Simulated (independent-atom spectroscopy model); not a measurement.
## X-ray reflectivity of Fe / Ag / SiO₂

Simulated: specular X-ray reflectivity by Parratt recursion with Névot-Croce roughness and Henke factors; no beam divergence or background; θ is the grazing angle of incidence, not 2θ. Photon energy 17479.3 eV; layers from the top.

| layer | density (g/cm³) | thickness (nm) | roughness of its top (nm) |
| --- | --- | --- | --- |
| Fe | 7.28 | 27.8 | 0.98 |
| Ag | 9.89 | 3.22 | 0.91 |
| SiO₂ | 2.2 | substrate | 0.89 |

(θ (°), log₁₀ R): (0.060, -0.01), (0.070, -0.01), (0.080, -0.02), (0.090, -0.02), (0.100, -0.02), (0.110, -0.02), (0.120, -0.03), (0.130, -0.03), (0.140, -0.04), (0.150, -0.05), (0.160, -0.07), (0.170, -0.11), (0.180, -0.37), (0.190, -0.88), (0.200, -0.60), (0.210, -1.12), (0.220, -2.12), (0.230, -1.12), (0.240, -1.07), (0.250, -1.44), (0.260, -2.93), (0.270, -1.99), (0.280, -1.53), (0.290, -1.53), (0.300, -1.85), (0.310, -2.78), (0.320, -2.84), (0.330, -2.10), (0.340, -1.95), (0.350, -2.08), (0.360, -2.51), (0.370, -3.75), (0.380, -3.04), (0.390, -2.53), (0.400, -2.42), (0.410, -2.57), (0.420, -3.01), (0.430, -4.23), (0.440, -3.56), (0.450, -3.03), (0.460, -2.92), (0.470, -3.04), (0.480, -3.44), (0.490, -4.50), (0.500, -4.26), (0.510, -3.60), (0.520, -3.44), (0.530, -3.53), (0.540, -3.87), (0.550, -4.74)

The reflectivity stays below one half from 0.18° on. Away from its ends the grid shows 7 minima deeper than 0.02 in log₁₀ R, and log₁₀ R is -4.7 at 0.55°.
